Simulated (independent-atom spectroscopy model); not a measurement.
## Electron backscattering and penetration of ThSi₂Pt₂

Material: ThSi₂Pt₂, density 12.717 g/cm³ (from a cell in the Crystallography Open Database). Monte Carlo simulation with 6000 electron tracks, free-atom Dirac elastic cross sections and the Joy-Luo stopping power; no straggling, secondaries or channelling.

Beam tilt 0° from the normal.

| beam (keV) | backscatter coefficient | mean exit energy / beam energy | depth holding 99 % of tracks (nm) | median deposition depth (nm) | radius holding 90 % of exits (nm) |
| --- | --- | --- | --- | --- | --- |
| 3 | 0.43 | 0.73 | 53 | 15 | 24 |
| 25 | 0.47 | 0.77 | 1100 | 320 | 580 |
| 30 | 0.47 | 0.78 | 1500 | 430 | 770 |

Run: 1.8 s of CPU time on 1 thread of Intel(R) Xeon(R) Processor @ 2.60GHz (shared host), peak memory 0.87 GiB.
